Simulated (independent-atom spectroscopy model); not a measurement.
## Microprobe k-ratios of ThGeO₄

Material: ThGeO₄, density 7.163 g/cm³ (from a cell in the Crystallography Open Database). k-ratios are calculated against notional pure-element standards by Monte Carlo with 8000 tracks; absorption is included, secondary fluorescence is not, and H to Be give no line. Absorption of lines under 1 keV comes from tables that are poor there, so their k-ratios are uncertain by tens of per cent; lines near an edge of the matrix are ill-defined too.

Beam 25 keV at normal incidence, take-off angle 52.5°.

```
 line  mass share (%)  k-ratio  k / mass fraction  escaping fraction  mean depth (nm)
Th Mα            62.9    0.561               0.89               0.73              560
Ge Lα            19.7   0.0906               0.46               0.25              600
 O Kα            17.4   0.0499               0.29               0.10              630
```

Run: 0.77 s of CPU time on 1 thread of Intel(R) Xeon(R) Processor @ 2.60GHz (shared host), peak memory 0.87 GiB. The time includes the standards where they had not yet been cached.
